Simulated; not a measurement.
W2C (space group Pbcn)

```yaml
crystal:
  lattice:
    - [4.71013, 0.00000, 0.00000]
    - [0.00000, 6.04508, 0.00000]
    - [0.00000, 0.00000, 5.18352]
  atoms:
    - { symbol: W, position: [0.24427, 0.12330, 0.08090] }
    - { symbol: W, position: [0.75573, 0.87670, 0.91910] }
    - { symbol: W, position: [0.25573, 0.37670, 0.58090] }
    - { symbol: W, position: [0.74427, 0.62330, 0.41910] }
    - { symbol: W, position: [0.74427, 0.37670, 0.91910] }
    - { symbol: W, position: [0.25573, 0.62330, 0.08090] }
    - { symbol: W, position: [0.75573, 0.12330, 0.41910] }
    - { symbol: W, position: [0.24427, 0.87670, 0.58090] }
    - { symbol: C, position: [0.50000, 0.12167, 0.75000] }
    - { symbol: C, position: [0.50000, 0.87833, 0.25000] }
    - { symbol: C, position: [0.00000, 0.37833, 0.25000] }
    - { symbol: C, position: [0.00000, 0.62167, 0.75000] }
```

Equation-of-state scan: isotropic scaling of the cell above, V₀ being its volume. The atoms relax within the cell's symmetry.

These are PBEsol (plane waves to 420 eV, PAW, scalar-relativistic) values and carry that method's errors. k mesh 8×6×7 (Γ-centred), Fermi-Dirac smearing 0.05 eV. The energy includes the smearing's −TS. Spin-orbit coupling is left out, though W is heavy. This structure of W2C comes from the Materials Project and wasn't matched to a measured cell, so whether it has been observed is unchecked. W2C is run without spin polarisation. W2C was relaxed with its symmetry unable to fall. ΔE is measured from the relaxed starting cell.

Estimate the ΔE (meV/atom) for V/V₀ = 0.940, 0.952, 0.964, 0.976, 0.988, 1.024, 1.036, 1.060.


| V/V₀ | ΔE (meV/atom) |
|---|---|
| 0.940 | 55 |
| 0.952 | 34 |
| 0.964 | 19 |
| 0.976 | 8 |
| 0.988 | 2 |
| 1.024 | 8 |
| 1.036 | 17 |
| 1.060 | 44 |

(A scan under strain: stresses follow from slopes of the energy per volume, elastic moduli from its curvatures.)
